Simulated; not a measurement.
Values for one crystal, relaxed and computed with plane-wave PAW PBEsol; other levels are named.

```yaml
volume_per_atom: 10.87 Å³
band_gap: 3.53 eV (indirect)
Poisson's ratio: 0.22
Elastic constants (relaxed ions, GPa): C11 = 281, C12 = 129, C13 = 85.0, C33 = 257, C44 = 112, C66 = 161
Vibrational entropy at 300 K: 19.5 J/(K·mol of atoms)
Young's modulus: 264 GPa
Hole effective mass with spin–orbit coupling: 0.64, 0.64, 8.5 mₑ (principal values)
```

Task: Pick the material that matches.
A. SiO2, P4_12_12 (Si on 4a, O on 8b)
B. NiO, nearly rock salt
C. CaF2, rutile
D. SrAlO2F, P4/mmm (Sr on 1d, Al on 1a, O on 2f, F on 1b)

Result: D, SrAlO2F, P4/mmm (Sr on 1d, Al on 1a, O on 2f, F on 1b)

The start of the workflow was typed in or built on a structure type; neither database checked (COD, Materials Project) lists it. Whether it is the stable phase at ambient conditions was not checked. The cell was relaxed with PBEsol under the symmetry of its start; whether a distortion lowers the energy is not shown. Spin–orbit coupling is left out wherever it is not named.

Potentials: the earlier of the program's two PAW sets. The files were generated under PBE; for other functionals the program regenerates the frozen cores, and for LDA and PBEsol the local potential too.
